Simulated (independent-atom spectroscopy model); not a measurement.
PbSeO₄: neutron scattering length density

Material: PbSeO₄, density 6.416 g/cm³ (from a DFT-relaxed cell). Calculated from tabulated bound coherent scattering lengths (real part) and cross sections, with absorption scaled as 1/v; nuclear scattering only.

Wavelength 1.798 Å.

| Item | Value |
| --- | --- |
| Scattering length density | 4.48 × 10⁻⁶ Å⁻² |
| Critical q | 0.0150 Å⁻¹ |
| Absorption coefficient | 0.131 cm⁻¹ |
| Incoherent coefficient | 0.00356 cm⁻¹ |
| N × coherent cross section (no crystal structure) | 0.397 cm⁻¹ |
| 1/e length, absorption and incoherent | 74.3 mm |
| X-ray scattering length density at Cu Kα (rₑNΣf₁, Henke) | 44.7 × 10⁻⁶ Å⁻² |
